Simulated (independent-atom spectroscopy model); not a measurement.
**X-ray reflectivity of W / SrTiO₃**

Calculated: specular X-ray reflectivity by Parratt recursion with Névot-Croce roughness and Henke factors; no beam divergence or background; θ is the grazing angle of incidence, not 2θ. Photon energy 8047.8 eV; layers from the top.

```csv
layer,density (g/cm³),thickness (nm),roughness of its top (nm)
W,17.23,3.52,0.2
SrTiO₃,5.12,substrate,0.45
```

```csv
θ (°),log₁₀ R
0.1,-0.02
0.15,-0.02
0.2,-0.04
0.25,-0.05
0.3,-0.08
0.35,-0.24
0.4,-0.37
0.45,-0.48
0.5,-0.59
0.55,-0.71
0.6,-0.83
0.65,-0.95
0.7,-1.08
0.75,-1.21
0.8,-1.34
0.85,-1.49
0.9,-1.64
0.95,-1.80
1,-1.98
1.05,-2.16
1.1,-2.36
1.15,-2.58
1.2,-2.81
1.25,-3.05
1.3,-3.27
1.35,-3.41
1.4,-3.44
1.45,-3.39
1.5,-3.32
1.55,-3.26
1.6,-3.22
1.65,-3.19
1.7,-3.18
1.75,-3.18
1.8,-3.20
1.85,-3.23
1.9,-3.28
1.95,-3.33
2,-3.39
2.05,-3.47
2.1,-3.55
2.15,-3.64
2.2,-3.74
2.25,-3.84
2.3,-3.95
2.35,-4.06
2.4,-4.16
2.45,-4.26
2.5,-4.33
2.55,-4.38
```

The reflectivity stays below one half from 0.4° on. Away from its ends the grid shows 1 minimum deeper than 0.02 in log₁₀ R, and log₁₀ R is -4.4 at 2.55°.
